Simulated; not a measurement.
Yb:
```xyz
1
Lattice="0.0000 2.5344 2.5344 2.5344 0.0000 2.5344 2.5344 2.5344 0.0000" Properties=species:S:1:pos:R:3 pbc="T T T"
Yb     0.0000     0.0000     0.0000
```

Relaxed with PBEsol. Special points in fractions of this cell's reciprocal vectors: Γ (0.000, 0.000, 0.000); X (0.500, 0.000, 0.500); U (0.625, 0.250, 0.625); K (0.375, 0.375, 0.750); L (0.500, 0.500, 0.500); W (0.500, 0.250, 0.750).

Question: List the band energies nearest the Fermi level at these points for PBEsol (plane waves, PAW).

Answer: In eV from the Fermi level; about four levels below and three above (degenerate sets whole), none deeper than 8.9 eV; points with the same levels are listed once.

```
k                                below                above
-  -----------------------------------  -------------------
Γ  -0.42 -0.42 -0.42 -0.30 -0.30 -0.30       2.94 2.94 2.94
X              -0.35 -0.34 -0.34 -0.08  2.12 7.08 7.58 7.58
U              -0.40 -0.35 -0.33 -0.17       0.08 1.45 4.83
L  -0.43 -0.43 -0.43 -0.32 -0.32 -0.29       0.63 2.70 2.70
W              -0.39 -0.39 -0.35 -0.03       0.87 0.87 3.14
```

Space group Fm-3m (fcc (Cu type)). Symmetry was held in the PBEsol relaxation. The workflow began spin-polarised and lost its moments. The volume lies over 15 % below that of the usual cell of this phase: another minimum, or an error of the functional. The 4f shell is in the valence. No Hubbard U is applied. Spin–orbit coupling is left out wherever it is not named.

Potentials: the later of the program's two PAW sets.
